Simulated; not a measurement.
**AlGaN2 (ordering on rocksalt): G0W0 against its settings**

AlGaN2, ordered on the rocksalt lattice (P4/mmm) with 4 atoms a cell, relaxed with r2SCAN; one-shot G0W0 without spin-orbit coupling. These are computed values for a spin-unpolarised cell that may be hypothetical; none is a measurement.

```
CELL_PARAMETERS angstrom
2.92256 0.00000 0.00000
0.00000 2.92256 0.00000
0.00000 0.00000 4.13723
ATOMIC_POSITIONS crystal
Al 0.00000 0.00000 0.00000
N 0.00000 0.00000 0.50000
Ga 0.50000 0.50000 0.50000
N 0.50000 0.50000 0.00000
```

Gaps are read over the mesh points alone. G0W0 here is at a finite number of bands, screening cutoff and k mesh, not at the basis limit.
```json
{"start": "PBE", "potentials": "PAW", "frequency model": "contour deformation", "mesh": "4×4×4", "empty bands": "57", "screening cutoff (eV)": "80", "Kohn-Sham gap (eV)": "1.16", "G0W0 gap (eV)": "2.30", "rough cost": "14 core-seconds"}
{"start": "PBE", "potentials": "PAW", "frequency model": "contour deformation", "mesh": "4×4×4", "empty bands": "132", "screening cutoff (eV)": "140", "Kohn-Sham gap (eV)": "1.16", "G0W0 gap (eV)": "2.26", "rough cost": "40 core-seconds"}
{"start": "PBE", "potentials": "PAW", "frequency model": "contour deformation", "mesh": "4×4×4", "empty bands": "244", "screening cutoff (eV)": "210", "Kohn-Sham gap (eV)": "1.16", "G0W0 gap (eV)": "2.15", "rough cost": "2.1 core-minutes"}
{"start": "HSE06", "potentials": "PAW", "frequency model": "contour deformation", "mesh": "4×4×4", "empty bands": "132", "screening cutoff (eV)": "140", "Kohn-Sham gap (eV)": "2.53", "G0W0 gap (eV)": "2.89", "rough cost": "100 core-seconds"}
{"start": "LDA", "potentials": "PAW", "frequency model": "contour deformation", "mesh": "4×4×4", "empty bands": "132", "screening cutoff (eV)": "140", "Kohn-Sham gap (eV)": "0.93", "G0W0 gap (eV)": "2.26", "rough cost": "40 core-seconds"}
{"start": "r2SCAN", "potentials": "PAW", "frequency model": "contour deformation", "mesh": "4×4×4", "empty bands": "132", "screening cutoff (eV)": "140", "Kohn-Sham gap (eV)": "1.73", "G0W0 gap (eV)": "2.54", "rough cost": "50 core-seconds"}
{"start": "PBE", "potentials": "PAW", "frequency model": "Godby-Needs pole", "mesh": "4×4×4", "empty bands": "132", "screening cutoff (eV)": "140", "Kohn-Sham gap (eV)": "1.16", "G0W0 gap (eV)": "2.24", "rough cost": "50 core-seconds"}
{"start": "PBE", "potentials": "PAW", "frequency model": "contour deformation", "mesh": "6×6×4", "empty bands": "57", "screening cutoff (eV)": "80", "Kohn-Sham gap (eV)": "1.18", "G0W0 gap (eV)": "2.36", "rough cost": "50 core-seconds"}
{"start": "PBE", "potentials": "norm-conserving", "frequency model": "contour deformation", "mesh": "4×4×4", "empty bands": "132", "screening cutoff (eV)": "140", "Kohn-Sham gap (eV)": "1.15", "G0W0 gap (eV)": "2.32", "rough cost": "100 core-seconds"}
```

G0W0 moves the gap on the mesh from 1.16 eV (PBE) to 2.15 eV (R to M). Renormalisation factors Z lie between 0.77 and 0.83.

Raising bands and cutoff together moves the gap by -0.04 eV (80 to 140 eV), then -0.11 eV (140 to 210 eV); the last step is still large, so the basis limit isn't reached. Starting from HSE06 (2.53 eV against PBE's 1.16 eV) gives 2.89 eV, +0.63 eV from G0W0@PBE at the same screening cutoff. Starting from LDA (0.93 eV against PBE's 1.16 eV) gives 2.26 eV, 0.00 eV from G0W0@PBE at the same screening cutoff. Starting from r2SCAN (1.73 eV against PBE's 1.16 eV) gives 2.54 eV, +0.28 eV from G0W0@PBE at the same screening cutoff. The Godby-Needs plasmon pole differs from contour deformation by -0.02 eV. A 6×6×4 mesh in place of 4×4×4 changes the opening over PBE by +0.04 eV (the gap on the mesh by +0.06 eV). Norm-conserving potentials (wave cutoff 1240 eV against 420 eV) shift the quasiparticle gap by +0.06 eV and the PBE gap by -0.01 eV. r2SCAN runs take a wave cutoff of 500 eV.

With a shallow d shell on the cation, G0W0 converges slowly in bands and cutoff, so these values are in doubt.

Hardware for the timed runs behind this: 2 threads of Arm Neoverse V1. The hosts were shared, and the program was a development build.
